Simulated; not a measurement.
TiPbO$_{3}$:
```
CELL_PARAMETERS angstrom
      3.96647     0.00000     0.00000
      0.00000     3.96647     0.00000
      0.00000     0.00000     3.96647
ATOMIC_POSITIONS crystal
  Pb 0.00000 0.00000 0.00000
  Ti 0.50000 0.50000 0.50000
  O  0.00000 0.50000 0.50000
  O  0.50000 0.00000 0.50000
  O  0.50000 0.50000 0.00000
```

Tensor components refer to the Cartesian frame of this cell.

Task: Give the high-frequency dielectric tensor and the Born effective charge tensors of the independent atoms from DFPT, DFT-PBE with PAW potentials.

Result: 
ε∞:
```
8.50  0.00  0.00
0.00  8.50  0.00
0.00  0.00  8.50
```
Z* of atom 1 (Pb), rows: field, columns: displacement, in e:
```
3.86  0.00  0.00
0.00  3.86  0.00
0.00  0.00  3.86
```
Z* of atom 2 (Ti), rows: field, columns: displacement, in e:
```
7.27  0.00  0.00
0.00  7.27  0.00
0.00  0.00  7.27
```
Z* of atom 3 (O), rows: field, columns: displacement, in e:
```
-5.99   0.00   0.00
 0.00  -2.57   0.00
 0.00   0.00  -2.57
```

Static charges for comparison (Bader): Pb1 +1.39, Ti2 +2.25, O3 -1.21 e. Born charges measure polarisation by displacement and can exceed these by far.

Space group Pm-3m (cubic perovskite). This is a known high-temperature phase of the composition, computed here at zero pressure and temperature. The cell was relaxed with PBE under the symmetry of its start. At this level the phase is dynamically unstable (imaginary phonons). No spin polarisation was allowed. Spin–orbit coupling is left out wherever it is not named.

Potentials: the later of the program's two PAW sets.
